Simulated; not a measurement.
TaRu (CsCl type, Pm-3m), a = 3.1180 Å, b = 3.1180 Å, c = 3.1180 Å, α = 90.00°, β = 90.00°, γ = 90.00°.

Relaxed with LDA.

### Question
Decompose the optical modes at the zone centre into irreducible representations, and say which are infrared and Raman allowed.

### Answer
Point group m-3m: Γ_opt = T1u. Infrared: T1u. Raman: none.

### Question
Assign frequencies (DFPT, plane-wave PAW LDA).

### Answer
T1u 145 cm⁻¹.

The first step of the workflow began from a Materials Project structure, measured or hypothetical; the Crystallography Open Database files this formula in space group No. 221, but the cells were not matched. Whether it is the stable phase at ambient conditions was not checked. Symmetry was held in the LDA relaxation. At this level the phase is mechanically unstable. The run is not spin-polarised. As this level gives no gap, phonon frequencies hold no LO–TO term and depend on the k-mesh and smearing (Fermi–Dirac, 0.1 eV here). Spin–orbit coupling is left out wherever it is not named.

Potentials: the later of the program's two PAW sets.
